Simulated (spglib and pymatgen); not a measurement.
```cif
data_F6O6Y6
_chemical_formula_sum 'Y6 O6 F6'
_space_group_name_H-M_alt 'R-3m :H'
_space_group_IT_number 166
_space_group_name_Hall '-R 3 2"'
_cell_length_a 3.79571
_cell_length_b 3.79571
_cell_length_c 18.88989
_cell_angle_alpha 90.000
_cell_angle_beta 90.000
_cell_angle_gamma 120.000
loop_
_atom_site_label
_atom_site_type_symbol
_atom_site_symmetry_multiplicity
_atom_site_Wyckoff_symbol
_atom_site_fract_x
_atom_site_fract_y
_atom_site_fract_z
_atom_site_occupancy
Y1 Y 6 c 0.00000 0.00000 0.25843 1
O1 O 6 c 0.00000 0.00000 0.37883 1
F1 F 6 c 0.00000 0.00000 0.13052 1
```

Do the factor-group analysis of the Γ-point phonons.

Point group -3m, 6 atoms in the primitive cell, 18 modes. Γ = 3A1g + 3Eg + 3A2u + 3Eu. Acoustic: A2u + Eu. IR active: 2A2u + 2Eu. Raman active: 3A1g + 3Eg. Silent: none. (Labels as in phonopy's character tables, standard setting.)

Structure: Materials Project mp-3637, relaxed with DFT. Worked out with spglib and pymatgen to 0.01 Å.
